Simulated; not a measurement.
### Question
Free-standing sheets of InCl3, honeycomb of octahedra layer and VN4Si2, MA2Z4 (prismatic core, outer Z over the empty site)-type layer are relaxed with the unnamed program at the r²SCAN+D4 level (PAW). Aligned at the vacuum level, what band offsets and what type of junction result?

### Answer
InCl3: VBM -8.56, CBM -3.94 eV; VN4Si2: VBM -5.66, CBM -5.17 eV. Valence offset 2.89 eV (VN4Si2 higher), conduction offset 1.23 eV (VN4Si2 lower): type I (straddling).

Mismatch of the primitive lattice constants: 6.443 against 2.863 Å, 125.1 %.

Natural alignment of Kohn–Sham levels: no interface dipole, strain or quasiparticle shift.

Spin orders computed, not proven ground states: VN4Si2, MA2Z4 (prismatic core, outer Z over the empty site)-type layer ferromagnetic. All cells were relaxed under the symmetry of their starts (and spin orders); stability against distortions was not tested throughout. Scalar-relativistic: spin–orbit coupling is off unless named, which matters more the heavier the elements. Constructed layers (a layer type filled with these elements): VN4Si2, MA2Z4 (prismatic core, outer Z over the empty site)-type layer.

Potentials: the later of the program's two PAW sets.

Edges and masses are those of Kohn–Sham bands, whose gap is no quasiparticle gap.
